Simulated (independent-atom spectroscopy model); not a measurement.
Computed as the mass-weighted sum of elemental attenuation coefficients from the Elam tables. Densities come from database cells, mostly DFT-relaxed, and some compounds are hypothetical. Photon energy 20 keV.

Q: Order these materials by narrow-beam half-value layer (mm), smallest first.
A. SmBi₃ (10.545 g/cm³)
B. Ce₂ReC₂ (9.359 g/cm³)
C. AlGaCu₂S₄ (3.86 g/cm³)
D. EuSn (6.91 g/cm³)
E. SrTiO₃ (5.12 g/cm³)
F. NdZrNO₂ (6.622 g/cm³)

A: A (0.00822), B (0.0165), F (0.0246), D (0.0302), E (0.0388), C (0.0791).
